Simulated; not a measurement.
**PaS (hBN structure)**

Computed with an electronic-structure code (plane waves, PAW, 420 eV cutoff): PBE+U (U_eff = 3 eV on Pa 5f), scalar-relativistic, collinear spin, Γ-centred 4×4×2 mesh, 0.05 eV Gaussian smearing. The datasets are the program's generated set soft_2.

```
Pa S
1.0
     4.80458    0.00000    0.00000
    -2.40229    4.16088    0.00000
     0.00000    0.00000    8.99646
Pa S
2 2
Direct
  0.33333 0.66667 0.25000
  0.66667 0.33333 0.75000
  0.33333 0.66667 0.75000
  0.66667 0.33333 0.25000
```

This is a trial structure: such lanthanide and actinide compounds mostly take the rock-salt structure.

Starting moments: Pa 1.8 μB on each such atom, all parallel.

The open shells were started in several ways at this geometry.

Task: Which starts reach the lowest state found, and how high do the others end?
- carried from the relaxation
- from atoms, symmetry kept, no search for lower states
- from atoms, default search

Result: 
```tsv
start	above the lowest (meV/atom)	gap on the mesh (eV)	P (GPa)	largest spin moment (μB)	natural occupations	electrons by representation
carried from the relaxation	0.0	metal	-3.4	1.66	Pa1 up: 0.01 0.01 0.01 0.01 0.02 0.87 0.98; Pa1 down: 0.01 0.01 0.01 0.01 0.01 0.02 0.02; Pa2 up: 0.01 0.01 0.01 0.01 0.02 0.87 0.98; Pa2 down: 0.01 0.01 0.01 0.01 0.01 0.02 0.02	0.9 in A1', 1.0 in A2''
from atoms, symmetry kept, no search for lower states	309.6	metal	-4.4	1.61	Pa1 up: 0.01 0.01 0.01 0.02 0.47 0.47 0.89; Pa1 down: 0.01 0.01 0.01 0.01 0.01 0.02 0.02; Pa2 up: 0.01 0.01 0.01 0.02 0.47 0.47 0.89; Pa2 down: 0.01 0.01 0.01 0.01 0.01 0.02 0.02	0.9 in A1', 0.9 in E'
from atoms, default search	19.4	metal	-3.1	1.68	Pa1 up: 0.01 0.01 0.01 0.02 0.02 0.89 0.98; Pa1 down: 0.01 0.01 0.01 0.01 0.01 0.02 0.02; Pa2 up: 0.01 0.01 0.01 0.02 0.02 0.89 0.98; Pa2 down: 0.01 0.01 0.01 0.01 0.01 0.02 0.02	0.7 in A1', 1.2 in E'
```

1 of 3 starts end within 2 meV/atom of the lowest state.

Representations are the program's labels for the first open shell's part-filled spin channel, by the site's point group or the nearest higher one; shares under 0.25 are left out.

Of the lowest state: Open d and f shells can converge to several self-consistent states; each row is the one that its run reached. For elements this heavy, spin–orbit coupling would shift levels and gaps; it isn't included here. Site moments are of spin, integrated over atomic spheres. Outside insulating oxides and halides a U of this size tends to overlocalise the f electrons and swell the cell by several per cent or more; the magnetism that it makes in a metal isn't a prediction either. The k-mesh is coarse, so small energy differences aren't converged.

Run times: 4 of the runs behind this (inputs of 4 atoms) needed 9.8 s to 3.6 min of wall time each, on 2 threads (processor not recorded). The program was a development build.
